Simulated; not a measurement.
FeCo:
```yaml
crystal:
  lattice:
    - [2.80027, 0.00000, 0.00000]
    - [0.00000, 2.80027, 0.00000]
    - [0.00000, 0.00000, 2.80027]
  atoms:
    - { symbol: Fe, position: [0.00000, 0.00000, 0.00000], spin: 2.8 }
    - { symbol: Co, position: [0.50000, 0.50000, 0.50000], spin: 1.8 }
```

This is the PBEsol-relaxed structure.

All from DFT-PBEsol with PAW potentials, unless another level is named. Estimate the formation energy from the elements (no fitted shifts).

-0.028 eV/atom.

Next, the density of states at the Fermi level?

0.75 states/eV per atom (mean over ±0.08 eV).

Space group Pm-3m (CsCl type). The cell was relaxed with PBEsol under the symmetry of its start. The final state is ferromagnetic, chosen from 4 collinear starts compared on coarse meshes (ties went to the first, and starts can fall back to one state), not a proven ground state. Textbook magnetic order: ferromagnetic. The references are the lowest solids computed at this level, not always the standard phases.

Potentials: the earlier of the program's two PAW sets. The files were generated under PBE; for other functionals the program regenerates the frozen cores, and for LDA and PBEsol the local potential too.
